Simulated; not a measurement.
A starting guess for RuW:

```xyz
4
Lattice="1.5414 -4.6870 0.0000 1.5414 4.6870 0.0000 0.0000 0.0000 3.8686" Properties=species:S:1:pos:R:3 pbc="T T T"
W      1.5414    -1.3030     0.9672
Ru     1.5414    -3.9183     0.9672
W      1.5414     1.3030     2.9015
Ru     1.5414     3.9183     2.9015
```

Q: What pressure and largest force component does DFT-r²SCAN with PAW potentials find here?

A: 42.3 GPa and 2.85 eV/Å.

Q: Cell and atoms are relaxed under the start's symmetry. What changes?

A: The volume grows by 7.8 % and the energy changes by -460 meV/atom; space group Cmcm. Structure at the end of this relaxation, on an 11 × 11 × 9 k-mesh:
```xyz
4
Lattice="1.4053 -4.8927 0.0000 1.4053 4.8927 0.0000 0.0000 0.0000 4.3825" Properties=species:S:1:pos:R:3 pbc="T T T"
W      1.4053    -1.5567     1.0956
Ru     1.4053    -4.0379     1.0956
W      1.4053     1.5567     3.2869
Ru     1.4053     4.0379     3.2869
```

The start of the workflow was typed in or built on a structure type; neither database checked (COD, Materials Project) lists it. Whether it is the stable phase at ambient conditions was not checked. The cell was relaxed with r²SCAN under the symmetry of its start; its stability against distortions is not shown here. The run is not spin-polarised. Scalar-relativistic: spin–orbit coupling is off unless named, which matters more the heavier the elements.

Potentials: the earlier of the program's two PAW sets. The files were generated under PBE; for other functionals the program regenerates the frozen cores, and for LDA and PBEsol the local potential too.
